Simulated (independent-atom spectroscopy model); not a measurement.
X-ray reflectivity of Fe / SiC

Model calculation of the specular X-ray reflectivity by Parratt recursion with Névot-Croce roughness and Henke factors; no beam divergence or background; θ is the grazing angle of incidence, not 2θ. Photon energy 8047.8 eV; layers from the top.

```tsv
layer	density (g/cm³)	thickness (nm)	roughness of its top (nm)
Fe	7.29	1.9	0.63
SiC	3.21	substrate	0.63
```

```tsv
θ (°)	log₁₀ R
0.1	-0.03
0.15	-0.05
0.2	-0.07
0.25	-0.13
0.3	-0.85
0.35	-1.18
0.4	-1.41
0.45	-1.59
0.5	-1.74
0.55	-1.88
0.6	-2.00
0.65	-2.12
0.7	-2.23
0.75	-2.34
0.8	-2.45
0.85	-2.56
0.9	-2.66
0.95	-2.77
1	-2.88
1.05	-2.99
1.1	-3.09
1.15	-3.21
1.2	-3.32
1.25	-3.43
1.3	-3.55
1.35	-3.67
1.4	-3.79
1.45	-3.92
1.5	-4.05
1.55	-4.18
1.6	-4.32
1.65	-4.46
1.7	-4.61
1.75	-4.76
1.8	-4.91
1.85	-5.08
1.9	-5.24
1.95	-5.42
2	-5.60
2.05	-5.78
```

The reflectivity stays below one half from 0.3° on. Away from its ends the grid shows no minima deeper than 0.02 in log₁₀ R, and log₁₀ R is -5.8 at 2.05°.
